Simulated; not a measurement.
A geometry of TiCo away from equilibrium: step 2 of the relaxation of a relaxed TiCo cell with one Co and one Ti atom exchanged in a cell of 4 atoms. Computed with PBEsol (plane waves to 420 eV, PAW, scalar-relativistic). Γ-centred k-mesh 6×11×11 on the run's cell (coarser than for final values), Fermi–Dirac smearing 0.05 eV.

```xyz
4
Lattice="5.8553 0.0000 0.0000 0.0000 2.9720 0.0000 0.0000 0.0000 2.9720" Properties=species:S:1:pos:R:3:forces:R:3 pbc="T T T" free_energy=-15134.400 pressure_GPa=0.8
Co    -0.0437     0.0000     0.0000    0.1777    0.0000    0.0000
Ti     3.0483     0.0000     0.0000    0.5740    0.0000    0.0000
Ti     1.3431     1.4860     1.4860   -0.5740    0.0000    0.0000
Co     4.4352     1.4860     1.4860   -0.1777    0.0000    0.0000
```

Positions in Å, forces in eV/Å, free energy of the cell in eV (comparable only within this code, potentials and settings). Largest force: 0.57 eV/Å, on Ti2, Ti3 (atoms numbered as listed); the geometry lies 0.01 eV/atom above the end of its relaxation.

Spin-polarised start, with parallel moments on Co.

Spin state reached: ferromagnetic (net 0.50 μB/atom), from parallel starting moments; other spin orders were not run from this start.

The run could not lose the symmetry of its start.

The runs began from a structure in Materials Project; this end point is another cell, not compared with measured phases.
